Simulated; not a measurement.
Monolayer Sc (flat triangular-type, P6/mmm in the vacuum cell, 1 atoms) under equal strain ε along x and y, atoms relaxed, the unnamed program at the r²SCAN+D4 level (PAW). Strained cells keep size and symmetry, so buckling is not allowed; words on stability below refer to the unstrained layer.

| ε (%) | tension xx (N/m) |
|---|---|
| -4 | -2.23 |
| -2 | ? |
| 0 | 0.00 |
| 2 | 0.87 |
| 4 | 1.61 |

Fit the shown tensions and predict the withheld one.

A parabola gives σ = -0.01 + 48.0ε + (-191)ε² N/m, whose slope estimates C11 + C12. At ε = -0.02 that is -1.05 N/m. The run itself gave -1.03 N/m.

The layer was typed in or built on a layer type; whether it exists free-standing was not checked. It is flat by the symmetry kept. The cell was relaxed with r²SCAN+D4 under the symmetry of its start; its stability against distortions is not shown here. Magnetic state: ferromagnetic, chosen from 2 collinear starts compared on coarse meshes (ties went to the first, and starts can fall back to one state), not a proven ground state. Other orbital occupations within this spin state were not tried. The pairwise dispersion correction was not fitted to metals.

Potentials: the later of the program's two PAW sets.
